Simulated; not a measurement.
## CsCl-type ScAu

The computed numbers are results of r²SCAN, scalar-relativistic (no spin polarisation) in a plane-wave PAW code at 500 eV, Γ-centred 10×10×10 mesh, 0.05 eV Gaussian smearing. The datasets are the program's generated set soft_2.

```
Sc Au
1.0
     3.38490    0.00000    0.00000
     0.00000    3.38490    0.00000
     0.00000    0.00000    3.38490
Sc Au
1 1
Cartesian
  0.0000 0.0000 0.0000
  1.6924 1.6924 1.6924
```

The start was a prototype's sites filled with these elements; the Crystallography Open Database holds the compound in this structure.

The cell is relaxed to zero pressure at this level.

The cell has space group Pm-3m (read at 0.01 Å). In it the stress is 0.00, 0.00, 0.00, 0.00, 0.00, 0.00 GPa and the largest force component 0.000 eV/Å. Each change below starts from this cell, without further relaxation. Stress is in GPa, positive in compression, in the order xx, yy, zz, yz, xz, xy; energies are counted from the cell above and are free energies with the smearing's entropy, which match forces and stress in a metal.

Problem. What happens when atom 2 (Au) is moved by 0.20 Å along z?

Solution. The energy changes by 53.8 meV per cell, and the force on it along the shift is -0.542 eV/Å (−F/u = 2.71 eV/Å²). Stress: 1.54, 1.54, 0.59, 0.00, 0.00, 0.00.
```tsv
atom	Fx (eV/Å)	Fy	Fz
Sc1	0.000	0.000	0.543
Au2	0.000	0.000	-0.542
```
In a harmonic crystal the energy would rise by −½F·u = ½ × 2.71 × 0.20² eV = 54.2 meV, which matches.

Problem. What stress follows from an engineering strain of 3 % in yz, atoms carried along?

Solution. 0.17, 0.08, 0.08, -1.53, 0.00, 0.00 GPa; the energy changes by 5.4 meV per cell.
The change of the stress over the strain gives a clamped-atom stiffness of about 51 GPa for this component.
In a harmonic crystal the energy would rise by V(½Cε² − σ₀ε), with σ₀ the stress of the unstrained cell, = 5.5 meV, which matches.

Problem. All atoms and the cell are disturbed at random:
```
CELL_PARAMETERS angstrom
3.33880 -0.00126 0.01952
-0.00126 3.41166 0.04400
0.01952 0.04400 3.38279
ATOMIC_POSITIONS crystal
Sc 0.98336 0.00667 0.00089
Au 0.51664 0.49333 0.49911
```
Give the energy change, the stress and the forces.

Solution. 26.3 meV per cell; stress 1.49, 1.13, 1.30, -1.51, -0.57, -0.14 GPa.
```
atom  Fx (eV/Å)      Fy      Fz
 Sc1      0.310  -0.129  -0.016
 Au2     -0.310   0.129   0.016
```

For elements this heavy, spin–orbit coupling would shift levels and gaps; it isn't included here.

Time and hardware: 4 timed runs behind this (r2SCAN single point; inputs of 2 atoms) took 8.3 to 36 s of wall time each, on 2 threads of Arm Neoverse V2. Launch command: `dft run input.yaml --threads 2 --pin off --max-ram 2662MiB --backend cpu --events-out ev --progress --plain --runs-dir out`. The hosts were shared, and the program was a development build.
